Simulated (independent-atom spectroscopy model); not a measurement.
# Li₃TiMn₂O₆: microprobe k-ratios

Material: Li₃TiMn₂O₆, density 3.814 g/cm³ (from a DFT-relaxed cell). k-ratios are calculated against notional pure-element standards by Monte Carlo with 8000 tracks; absorption is included, secondary fluorescence is not, and H to Be give no line. Absorption of lines under 1 keV comes from tables that are poor there, so their k-ratios are uncertain by tens of per cent; lines near an edge of the matrix are ill-defined too.

Beam 15 keV at normal incidence, take-off angle 40°.

```tsv
line	mass share (%)	k-ratio	k / mass fraction	escaping fraction	mean depth (nm)
Ti Kα	17.4	0.159	0.91	0.98	400
Mn Kα	40.0	0.350	0.87	0.97	360
O Kα	35.0	0.166	0.47	0.28	520
```

Run: 0.51 s of CPU time on 1 thread of Intel(R) Xeon(R) Processor @ 2.60GHz (shared host), peak memory 0.87 GiB. The time includes the standards where they had not yet been cached.
